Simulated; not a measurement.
## VF$_{3}$ single point

Input file of the program:

```yaml
crystal:
  lattice:
    - [2.447802, 4.239716, 0.0]
    - [-2.447802, 4.239716, 0.0]
    - [0.0, -2.826478, 4.12413]
  atoms:
    - { symbol: V, position: [0.0, 0.0, 0.0] }
    - { symbol: F, position: [0.1752, 0.3241, 0.249] }
    - { symbol: F, position: [0.7497, 0.1752, 0.249] }
    - { symbol: F, position: [0.3241, 0.7497, 0.249] }
    - { symbol: F, position: [0.8248, 0.6759, 0.751] }
    - { symbol: F, position: [0.2503, 0.8248, 0.751] }
    - { symbol: F, position: [0.6759, 0.2503, 0.751] }
    - { symbol: V, position: [0.5, 0.5, 0.5] }
  symmetry: { tolerance: 0.0003 }
kpoints:
  mp_grid: { grid: [6, 6, 6], shift: [0, 0, 0] }
  band_path:
    path:
      - [0.0, 0.0, 0.0]
      - [0.0, 0.0, -0.5]
      - [0.25504894, -0.25504894, -0.5]
      - [0.48990213, -0.25504894, -0.24495106]
      - [0.0, -0.5, 0.0]
      - [0.0, 0.0, 0.0]
      - [0.37247553, -0.37247553, 0.0]
      - [0.37247553, -0.25504894, -0.37247553]
      - [0.5, 0.0, -0.5]
      - [0.0, 0.0, 0.0]
    npoints: 7
magnetization:
  spin_polarized: false
scf:
  occupations: { method: fermi_dirac }
  lower_state_search: "off"
  max_iter: 200
hamiltonian:
  pseudopotentials: { kind: paw }
  xc: lda
basis:
  ecutwfc: 420
  fft_grid_basis: typed
output:
  forces: true
  stress: true
  eigenvalues: true
  bader: true
  populations: true
  elf: true
  write_potential: true
  volumetric_format: npy
  dos:
    e_range: [-12, 8]
    de: 0.05
    projected: { site_lists: { F: [F], V: [V] } }
  write_density: true
checkpoint:
  read: saved_state
```

Command:

```sh
dft run input.yaml --threads 1 --pin off --max-ram 2560MiB --backend cpu --events-out ev --progress --plain --runs-dir out
```

The run starts from an earlier solution of this cell. 

Output (shortened):

```
Pseudopotentials: kind: paw
Pseudopotential: V, paw, valence charge 13, recommended cutoff 420 eV (normal), V.paw
Pseudopotential: F, paw, valence charge 7, recommended cutoff 420 eV (normal), F.paw
Functional definition: SPW92
  exchange = slater_x
  correlation = pw_c
Crystal: 8 atoms, lattice volume = 85.600 Å³
Basis set: ecut = 420 eV, 1687 PW (Γ)
Bands: 42, of which v1, the nominal top of the filled ones, is band 34 counted from 1 (33 counted from 0)
Symmetry: 6 space group operations
Space group: R-3 (ITA 148), of the structure as read, at distance tolerance 1.3e-3 Å
k-points: 40 of 216
Initial density: read from a saved state, or passed on in memory by an earlier SCF of this step, an earlier step, the calling program or the single point that the run made first
Functional: x = slater, c = lda
Free energy (F): -10487.5007 eV
Harris-Foulkes:  -10487.5007 eV  (|F-HF|=4.26e-8)
Internal energy: -10487.2969 eV  (E = F + TS)
E sigma→0 (E₀):  -10487.3988 eV
Entropy (-TS):   -0.2039 eV (-25.483 meV/atom)
Fermi energy:    9.3597 eV
--- Per-component energies (eV) ---
  E_band       = -723.5269
  E_kinetic    = 1922.9200
  E_local      = -6781.0164  (includes V_loc(G=0)·N_el)
  E_nonlocal   = 378.0099
  E_hartree    = 2748.4836
  E_xc         = -727.4235
  E_vxc        = -936.6683  (∫ρ·V_xc dr)
  E_paw        = -3253.1059  (= ΣΔE_a)
  E_vpaw       = -803.7456  (= ΣTr[D̂ρ^β])
  E_aug_tail   = 0.0126  (compensation charges beyond the density's cutoff)
  E_ewald      = -4776.5491
  E_core_change = 1.3718  (= ΣΔE_core)
  E_smearing   = -0.2039  (= −TS)
--- Forces (eV/Å), atoms counted from 1 ---
  atom   1  V      0.0000     0.0000     0.0000
  atom   2  F     -0.7852     0.0818     0.0872
  atom   3  F      0.3218    -0.7209     0.0872
  atom   4  F      0.4634     0.6391     0.0872
  atom   5  F      0.7852    -0.0818    -0.0872
  atom   6  F     -0.3218     0.7209    -0.0872
  atom   7  F     -0.4634    -0.6391    -0.0872
  atom   8  V      0.0000     0.0000     0.0000
--- Stress (GPa, compression-positive) ---
       31.0274       0.0000       0.0000
        0.0000      31.0274       0.0000
        0.0000       0.0000      31.7318
  P = ⅓ Tr σ = 31.2622 GPa (312.622 kbar)
--- Löwdin populations: 8 sites ---
  site symbol       q [e]
     0      V     11.7850
     1      F      7.3785
     2      F      7.3785
     3      F      7.3785
     4      F      7.3785
     5      F      7.3785
     6      F      7.3785
     7      V     11.7886
  spilling = 0.0023 (of n_electrons = 68.0000)
--- Bader charges: 8 sites ---
  site symbol  charge [e]  shift [e]
     0      V      1.9842     0.0093
     1      F     -0.6601     0.0030
     2      F     -0.6601     0.0030
     3      F     -0.6601     0.0030
     4      F     -0.6601     0.0030
     5      F     -0.6601     0.0030
     6      F     -0.6601     0.0030
     7      V      1.9764     0.0088
```

Absolute energies hang on the potentials; compare differences alone.

Origin: a known structure type with other elements, at an estimated volume, so it need not be a known compound. Caveats: no spin polarisation, so a magnetic state may lie lower; atoms or cell far from equilibrium.

Run time: the run behind this (8 atoms in its input) took 1.8 min (wall time) on one thread (processor not recorded). The program was a development build.
